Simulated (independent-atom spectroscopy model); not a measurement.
X-ray reflectivity of V / SiC

Model calculation of the specular X-ray reflectivity by Parratt recursion with Névot-Croce roughness and Henke factors; no beam divergence or background; θ is the grazing angle of incidence, not 2θ. Photon energy 17479.3 eV; layers from the top.

```csv
layer,density (g/cm³),thickness (nm),roughness of its top (nm)
V,6.02,11.6,0.69
SiC,3.21,substrate,0.84
```

(θ (°), log₁₀ R): (0.090, -0.01), (0.130, -0.09), (0.170, -0.46), (0.210, -1.46), (0.250, -2.20), (0.290, -2.01), (0.330, -2.37), (0.370, -3.15), (0.410, -3.25), (0.450, -3.12), (0.490, -3.40), (0.530, -4.02), (0.570, -4.21), (0.610, -4.08), (0.650, -4.28), (0.690, -4.76), (0.730, -5.09), (0.770, -5.02), (0.810, -5.15), (0.850, -5.53), (0.890, -5.92), (0.930, -5.98), (0.970, -6.07), (1.010, -6.37), (1.050, -6.75), (1.090, -6.94), (1.130, -7.06), (1.170, -7.31), (1.210, -7.66), (1.250, -7.93), (1.290, -8.10), (1.330, -8.33), (1.370, -8.65), (1.410, -8.96)

The reflectivity stays below one half from 0.17° on. Away from its ends the grid shows 4 minima deeper than 0.02 in log₁₀ R, and log₁₀ R is -9.0 at 1.41°.
